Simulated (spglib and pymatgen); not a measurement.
CaB$_{6}$ is modelled in the cubic space group Pm-3m (No. 221), Pearson symbol cP7. Cell: a = 4.1384 Å, b = 4.1384 Å, c = 4.1384 Å, α = 90.00°, β = 90.00°, γ = 90.00°. Ca on 1a sees 24 B at 3.043 Å. B on 6f is surrounded by 5 B at 1.669–1.746 Å and 4 Ca at 3.043 Å. (Neighbours: up to the widest gap in distance over summed covalent radii, below 1.35, at either atom; cation-cation contacts left out.)

Question: Which lines does a powder of this crystal give with Cu Kα radiation (λ = 1.54184 Å)?

Answer: Simulated powder pattern, Cu Kα, λ = 1.54184 Å (kinematic, ideal powder, no thermal factors, no anomalous dispersion; the 30 strongest lines at most, above 1 %, up to 2θ = 90°):

| 2θ (°) | d (Å) | I/Imax (%) | hkl |
|---|---|---|---|
| 21.47 | 4.138 | 5.2 | (100) |
| 30.55 | 2.926 | 100 | (110) |
| 37.65 | 2.389 | 48 | (111) |
| 43.75 | 2.069 | 26 | (200) |
| 49.23 | 1.851 | 38 | (210) |
| 54.30 | 1.690 | 6.8 | (211) |
| 63.59 | 1.463 | 4.5 | (220) |
| 67.95 | 1.379 | 32 | (221)+(300) |
| 72.18 | 1.309 | 22 | (310) |
| 76.32 | 1.248 | 7.1 | (311) |
| 84.39 | 1.148 | 2.7 | (320) |
| 88.37 | 1.106 | 8.7 | (321) |

The structure is the DFT-relaxed one (GGA, GGA+U or r2SCAN) of Materials Project entry mp-865. By spglib and pymatgen, symprec 0.01 Å.
